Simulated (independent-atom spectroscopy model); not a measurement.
Computed as the mass-weighted sum of elemental attenuation coefficients from the Elam tables. Densities come from database cells, mostly DFT-relaxed, and some compounds are hypothetical. Photon energy 200 keV.

Q: Order these materials by μ/ρ (cm²/g), smallest first.
A. ThV₂SeO₉ (4.996 g/cm³)
B. AcGa₃ (7.711 g/cm³)
C. Ba₂ThCrTe₇ (6.293 g/cm³)
D. PaFe₃ (11.169 g/cm³)

A: C (0.4896), A (0.5949), B (0.7090), D (0.8079).
